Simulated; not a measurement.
**NaCmTe2 (NaFeO2-type structure)**

Level of theory: DFT, PBE+U (U_eff = 4 eV on Cm 5f) with spin–orbit coupling, two-component spinors; plane waves to 420 eV with PAW datasets, Γ-centred 6×6×6 mesh, 0.05 eV Gaussian smearing. The datasets are the program's generated set soft_2.

```
CELL_PARAMETERS angstrom
2.25276 1.30063 7.57983
-2.25276 1.30063 7.57983
0.00000 -2.60126 7.57983
ATOMIC_POSITIONS crystal
Na 0.50000 0.50000 0.50000
Cm 0.00000 0.00000 0.00000
Te 0.25451 0.25451 0.25451
Te 0.74549 0.74549 0.74549
```

The start was a prototype's sites filled with these elements, not a measured cell.

Magnetic state: ferromagnetic, site spin moments Cm 5.98 μB, along [001] (Cartesian), which lowers the symmetry.

Cell and atoms are those of this level's equilibrium.

Path: Γ–T–H2 | H0–L–Γ–S0 | S2–F–Γ, with Γ = (0.000, 0.000, 0.000), T = (0.500, 0.500, 0.500), H2 = (0.814, 0.186, 0.500), H0 = (0.500, -0.186, 0.186), L = (0.500, 0.000, 0.000), S0 = (0.343, -0.343, 0.000), S2 = (0.657, 0.000, 0.343), F = (0.500, 0.000, 0.500) in reciprocal vectors of the calculation's cell.

**Question.** Is it a metal or an insulator, and if it has a gap, where are the band edges on this path?

**Answer.** An insulator with a gap of 0.53 eV on the path, the valence band topping at Γ and the conduction band bottoming at F; the smallest direct gap is 1.55 eV.

Bands as a text map, energy in eV from the Fermi level (dashes), each leg drawn with the same width:
```
  2.86 |*****************************************
  2.57 |************************************** **
  2.29 |*****************************************
  2.00 |******** ********************************
  1.71 |*****************************************
  1.43 |************  ***  ** *****  ****    ****
  1.14 |*  ******        **  ***       * *  * ***
  0.86 |               *    *           * ** *   
  0.57 |                ****             *       
  0.29 |                                  ***    
  0.00 |-----------------------------------------
 -0.29 |******                **                *
 -0.57 |**                   ****              **
 -0.86 |  *****             *** **            ** 
 -1.14 |   ******        *****    *          *   
 -1.43 |*     * **      ****   * **      **** * *
 -1.71 |***    *  **   *    * *** ** ****    * **
 -2.00 |***************    * ****** *********  **
 -2.29 |********* *******************************
 -2.57 |******  *******      ***** **************
 -2.86 |     **  *** *********   ***   **    **  
 -3.14 |          **********      ***********    
 -3.43 |     **********           * ***     **   
 -3.71 |    *** ******     **     *****      **  
 -4.00 |  **     *    *****  *   *     **   * *  
 -4.29 |***            ****  ****       *****  **
 -4.57 |                                  **     
 -4.86 |*****************************************
        Γ    T    HH     L     Γ     SS    F    Γ
```

Formal charges Na⁺, Cm³⁺, Te²⁻ leave Cm³⁺ with an open 5f⁷ shell. A part-filled shell gives a gap only if something splits it: here on each such atom exchange fills one spin channel and leaves the other empty, so the half-filled shell acts almost as a closed one, and the gap is 0.53 eV.

Within 0.6 eV of the edges the projected states are 89 % Te 5p at the top of the valence band and 80 % Cm 6d at the bottom of the conduction band. Crossing the gap moves an electron from the anion's filled p shell to the metal's empty orbitals, as in polar semiconductors.

Open d and f shells can converge to several self-consistent states; this is the one that the run reached. Site moments are of spin, integrated over Gaussian weights of 0.5 Å, which gives about a tenth less on f atoms than spheres do. Only parallel moments were tried, so the real magnetic order may be another.

On the Cm 5f shell the spin moment is 6.61 μB and the orbital moment 0.17 μB, parallel to it, 6.78 μB net (projected on atomic orbitals, along the moments' axis).

Time and hardware: the run behind this (4 atoms in its input, 3 SCF iterations) took 1.7 min of wall time on 4 threads (processor not recorded). The program was a development build.
